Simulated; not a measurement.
C:
```cif
data_C18
_chemical_formula_sum 'C18'
_space_group_name_H-M_alt 'R-3m :H'
_space_group_IT_number 166
_space_group_name_Hall '-R 3 2"'
_cell_length_a 2.50319
_cell_length_b 2.50319
_cell_length_c 18.63844
_cell_angle_alpha 90.000
_cell_angle_beta 90.000
_cell_angle_gamma 120.000
loop_
_atom_site_label
_atom_site_type_symbol
_atom_site_symmetry_multiplicity
_atom_site_Wyckoff_symbol
_atom_site_fract_x
_atom_site_fract_y
_atom_site_fract_z
_atom_site_occupancy
C1 C 6 c 0.00000 0.00000 0.26433 1
C2 C 6 c 0.00000 0.00000 0.18065 1
C3 C 6 c 0.00000 0.00000 0.04121 1
```
(The calculation used a cell of 6 atoms; values per cell refer to that cell.)

Relaxed with PBEsol.

Task: Decompose the optical modes at the zone centre into irreducible representations, and say which are infrared and Raman allowed.

Result: Point group -3m: Γ_opt = 3A1g + 2A2u + 3Eg + 2Eu. Infrared: A2u, Eu. Raman: A1g, Eg.

Task: Assign frequencies (DFPT, PBEsol (plane waves, PAW)).

Result: Eu 464, Eg 478, A1g 878, A2u 885, Eg 1220, Eu 1236, A1g 1276, A2u 1282, A1g 1305, Eg 1309 cm⁻¹.

The start of the workflow was typed in or built on a structure type; the Crystallography Open Database files this formula in space group No. 166, but the cells were not matched. It is not the phase usual at ambient conditions (space group No. 194, 227). Symmetry was held in the PBEsol relaxation; of distortions, only those at the zone centre were tested.

Potentials: the later of the program's two PAW sets.
